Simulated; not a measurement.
Input and command of a calculation (plane waves; scalar-relativistic PAW potentials unless the input names others):

```yaml
crystal:
  lattice:
    - [0.0, 2.7196752, 2.7196752]
    - [2.7196752, 0.0, 2.7196752]
    - [2.7196752, 2.7196752, 0.0]
  atoms:
    - { symbol: Be, position: [0.75, 0.75, 0.75] }
    - { symbol: Be, position: [0.25, 0.25, 0.25] }
    - { symbol: Si, position: [0.0, 0.0, 0.0] }
basis:
  ecutwfc: 420
kpoints:
  mp_grid: { grid: [14, 14, 14] }
hamiltonian:
  xc: pbesol
scf:
  max_iter: 75
output:
  forces: true
  eigenvalues: true
  stress: true
```

```bash
dft run input.yaml --threads 1 --pin off --max-ram 1331MiB --backend cpu --events-out ev --progress --plain --runs-dir out
```

**Question.** What is wrong with this input?

**Answer.** The program refuses it, because of no occupation method (scf.occupations: {"method": "gaussian", "width": 0.1} → not typed). With the sound run's settings it is accepted.

Abridged log:
```
Error: YAML parse error: `scf.occupations.method` is required: fixed only where the cell keeps a band gap throughout the run, explicit beside scf.occupations.values (under evaluate: without them), else a smearing such as fermi_dirac (scf.occupations.width is optional; its entry in the input reference gives the default)
```